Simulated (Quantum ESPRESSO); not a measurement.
```
CO2
1.0
    4.73670     0.00000     0.00000
    0.00000     6.25238     0.00000
    0.00000     0.00000     5.79247
C O
4 8
Direct
  0.50000   0.86052   0.75000
  0.50000   0.13948   0.25000
  0.00000   0.63948   0.25000
  0.00000   0.36052   0.75000
  0.70741   0.13899   0.14079
  0.29259   0.86101   0.85921
  0.79259   0.36101   0.64079
  0.20741   0.63899   0.35921
  0.20741   0.36101   0.85921
  0.79259   0.63899   0.14079
  0.29259   0.13899   0.35921
  0.70741   0.86101   0.64079
```
The cell was made here from a computed Materials Project entry: strained by +2 % along the third axis of the standard frame and by -1 % across it, atoms relaxed (PBE without dispersion, pw.x of a modified build of Quantum ESPRESSO, symmetry kept). The parent is CO2 in Pbcn; whether this form has been observed was not checked. Stability against distortions was not tested.

A lattice sum over point charges, one formal value an element (C +4, O -2), with no Sternheimer factor, costs far less than a self-consistent run. Taken along the main axis of each site's self-consistent tensor, it gives:

```
site                            V along that axis, point charges (a.u.)
------------------------------  ---------------------------------------
C (atoms 1, 2, 3, 4)                                             -0.717
O (atoms 5, 6, 7, 8, 9, 10, …)                                    0.704
```

Problem. How do the values of a PBE PAW density (pw.x of Quantum ESPRESSO, JTH datasets) with the all-electron reconstruction of Petrilli and co-workers compare?

Solution. 
```csv
site,"Vzz, PAW (a.u.)",PAW over point charges
C,-0.514,0.7
O,0.720,1.0
```
  Cores are frozen. Against all-electron runs on small test molecules, this scheme's |Vzz| missed by +9 % on C, −2 to +6 % on O.
